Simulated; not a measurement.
A starting guess for SiW:

```yaml
crystal:
  lattice:
    - [3.09211, 0.00000, 0.00000]
    - [0.00000, 3.09211, 0.00000]
    - [0.00000, 0.00000, 3.09211]
  atoms:
    - { symbol: W, position: [0.00000, 0.00000, 0.00000] }
    - { symbol: Si, position: [0.50000, 0.50000, 0.50000] }
```

**Question.** What pressure does plane-wave PAW r²SCAN find here?

**Answer.** -12.3 GPa.

**Question.** Cell and atoms are relaxed under the start's symmetry. What changes?

**Answer.** The volume shrinks by 5.4 % and the energy changes by -32 meV/atom; space group Pm-3m. Structure at the end of this first relaxation, on a coarse k-mesh:
```yaml
crystal:
  lattice:
    - [3.03585, 0.00000, 0.00000]
    - [0.00000, 3.03585, 0.00000]
    - [0.00000, 0.00000, 3.03585]
  atoms:
    - { symbol: W, position: [0.00000, 0.00000, 0.00000] }
    - { symbol: Si, position: [0.50000, 0.50000, 0.50000] }
```

A made-up cell: these elements were put on the sites of a structure type; neither database checked (COD, Materials Project) lists it. Whether it is the stable phase at ambient conditions was not checked. The cell was relaxed with r²SCAN under the symmetry of its start; whether a distortion lowers the energy is not shown. The run is not spin-polarised. Spin–orbit coupling is left out wherever it is not named.

Potentials: the later of the program's two PAW sets.
